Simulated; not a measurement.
CrAuS2:
```
CELL_PARAMETERS angstrom
      1.76922     1.02146     7.11218
     -1.76922     1.02146     7.11218
      0.00000    -2.04291     7.11218
ATOMIC_POSITIONS crystal
  Au 0.00000 0.00000 0.00000
  Cr 0.50000 0.50000 0.50000
  S  0.10767 0.10767 0.10767
  S  0.89233 0.89233 0.89233
```
Starting moments (μB, in the order of the atoms Au Cr S S): 0.0 3.1 -0.1 -0.1.

Relaxed with r²SCAN. Special points in fractions of this cell's reciprocal vectors: Γ (0.000, 0.000, 0.000); T (0.500, 0.500, 0.500); H2 (0.820, 0.180, 0.500); H0 (0.500, -0.180, 0.180); L (0.500, 0.000, 0.000); S0 (0.340, -0.340, 0.000); S2 (0.660, 0.000, 0.340); F (0.500, 0.000, 0.500).

Task: List the band energies nearest the valence-band maximum at these points for plane-wave PAW r²SCAN.

Result: In eV from the valence-band maximum; about four levels below and three above (degenerate sets whole), none deeper than 8.9 eV; points with the same levels are listed once.

| k | below | above |
|---|---|---|
| Γ ↑ | -1.69 -1.69 -0.76 -0.76 | 2.94 2.94 3.30 |
| T ↑ | -1.77 -1.77 -1.21 0.00 0.00 | 2.45 2.45 3.89 |
| H2 ↑ | -1.77 -1.46 -1.08 -0.69 | 1.80 1.88 4.43 |
| L ↑ | -1.53 -1.45 -1.30 -0.87 | 1.88 2.27 3.06 |
| S0 ↑ | -1.77 -1.49 -1.04 -0.71 | 1.72 1.93 4.49 |
| F ↑ | -2.19 -1.44 -1.29 -0.78 | 1.83 2.85 3.08 |
| Γ ↓ | -2.27 -2.27 -2.12 -0.81 -0.81 | 1.15 1.97 1.97 |
| T ↓ | -3.02 -3.02 -0.04 -0.04 | 1.97 1.97 2.78 |
| H2 ↓ | -2.72 -2.41 -1.88 -0.97 | 2.52 2.58 2.97 |
| L ↓ | -2.22 -2.21 -1.48 -0.86 | 1.41 2.73 2.86 |
| S0 ↓ | -2.64 -2.64 -1.84 -0.97 | 2.50 2.60 2.99 |
| F ↓ | -2.45 -2.22 -1.89 -1.03 | 1.50 2.97 3.02 |

Space group R-3m. The workflow started from an entry of the Crystallography Open Database (COD); the relaxed space group is not among those it files for this formula. COD files the formula under space group No. 160, so this cell is another polymorph or a model. Whether it is the stable phase at ambient conditions was not checked. Symmetry was held in the r²SCAN relaxation; whether a distortion lowers the energy is not shown. Spin order of the final state: ferromagnetic, the only order run, not a proven ground state. The cell computed holds one magnetic atom, so no antiferromagnetic order was within reach. Other orbital occupations within this spin state were not tried. No Hubbard U is applied. Scalar-relativistic: spin–orbit coupling is off unless named, which matters more the heavier the elements.

Potentials: the later of the program's two PAW sets.
